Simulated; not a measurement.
**Frozen-phonon scan for PbS (rock salt)**

Starting cell, PbS (rock salt):

```
PbS
1.0
    0.00000     5.90270     5.90270
    2.95135     0.00000     2.95135
    2.95135     2.95135     0.00000
Pb S
2 2
Cartesian
  2.95135   2.95135   2.95135
  2.95135   5.90270   5.90270
  0.00000   0.00000   0.00000
  2.95135   5.90270   2.95135
```

A phonon eigenvector at L = (0.5, 0.0, 0.0) is frozen into this cell: atom i moves by Q times the vector below, so Q is the largest atomic displacement, in Å. The cell is held. (q is in reciprocal vectors of the primitive cell; the cell shown is doubled to hold the pattern.)

```json
[
 {"atom": "Pb1", "x": "-0.577", "y": "0.577", "z": "0.577"},
 {"atom": "Pb2", "x": "0.577", "y": "-0.577", "z": "-0.577"}
]
```

Atoms not listed stay in place.

Level of theory: PBEsol (plane waves to 420 eV, PAW, scalar-relativistic). k mesh 5×10×10 (Γ-centred), Fermi-Dirac smearing 0.05 eV. E stands for the smeared free energy. Compression counts positive. PbS was relaxed with its symmetry unable to fall. Spin-orbit coupling is left out, though Pb is heavy. The relaxation of PbS began in P3_121 and ended in this group. ΔE is measured from the undisplaced structure.

| Q (Å) | ΔE (meV/cell) | −dE/dQ from forces (eV/Å) | P (GPa) |
|---|---|---|---|
| -0.180 | 277.9 | 3.062 | 0.71 |
| -0.150 | 193.5 | 2.565 | 0.50 |
| -0.120 | 124.1 | 2.061 | 0.32 |
| -0.090 | 69.9 | 1.550 | 0.18 |
| -0.060 | 31.1 | 1.036 | 0.08 |
| -0.030 | 7.8 | 0.519 | 0.02 |
| 0.000 | 0.0 | 0.000 | 0.00 |
| 0.030 | 7.8 | -0.519 | 0.02 |
| 0.060 | 31.1 | -1.036 | 0.08 |
| 0.090 | 69.9 | -1.550 | 0.18 |
| 0.120 | 124.1 | -2.061 | 0.32 |
| 0.150 | 193.5 | -2.565 | 0.50 |
| 0.180 | 277.9 | -3.062 | 0.71 |

Key numbers:

| Property | Result |
|---|---|
| Energy at Q = 0.180 Å | 277.9 meV/cell |
| Space group of the distorted cell | R-3m (No. 166), lowered from Fm-3m |
| Symmetry of the curve | even: the same for both signs |
| Shape of the curve | a single well with its minimum at or next to zero displacement |
| Harmonic wavenumber from the curvature (finite differences) | 107 cm⁻¹ |
| Wavenumber by perturbation theory (DFPT on the primitive cell, with the equivalent 10×10×10 k mesh) | 107 cm⁻¹ |

(A displaced cell: forces are minus the slopes of the energy, force constants its curvatures, and phonons follow from these.)
